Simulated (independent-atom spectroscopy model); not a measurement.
Photoelectron survey of SmSi₂Ni₂

Material: SmSi₂Ni₂, density 7.031 g/cm³ (from a cell in the Crystallography Open Database). Simulated survey. Each area is atoms × Dirac-Hartree-Slater cross section × dipole angular factor (unpolarised light) × TPP-2M mean free path, with flat transmission and tabulated elemental binding energies, so there are no chemical shifts. The TPP-2M gap parameter is set to 0, which shortens the paths if the solid is an insulator. At this photon energy non-dipole terms are ignored and TPP-2M is extrapolated. Listed are full shells bound by more than 14 eV, with kinetic energy above 150 eV and area above 1 % of the strongest (a doublet is listed only if both partners pass the cuts on binding and kinetic energy, and then whole if its stronger partner passes 1 %); Auger lines and the 2s levels of N, O and F are left out, and shallow levels are bands in real solids.

Conditions: photon energy 9251.7 eV, 90° between source and analyser.

```csv
binding energy (eV),assignment,relative intensity
21.3,Sm 5p,2.1
37.4,Sm 5s,1.3
66.2,Ni 3p3/2,1.6
68.0,Ni 3p1/2,0.88
110.8,Ni 3s,4.9
129.0,Sm 4d,5.4
149.7,Si 2s,2.5
247.4,Sm 4p3/2,9.6
265.6,Sm 4p1/2,5.6
347.2,Sm 4s,7.1
852.7,Ni 2p3/2,11.6
870.0,Ni 2p1/2,6.3
1008.6,Ni 2s,31.0
1083.4,Sm 3d5/2,14.7
1110.9,Sm 3d3/2,11.1
1419.8,Sm 3p3/2,40.5
1541.0,Sm 3p1/2,23.2
1723.0,Sm 3s,25.6
1839.0,Si 1s,32.5
6716.0,Sm 2p3/2,100.0
7312.0,Sm 2p1/2,47.5
7737.0,Sm 2s,29.3
8333.0,Ni 1s,73.9
```
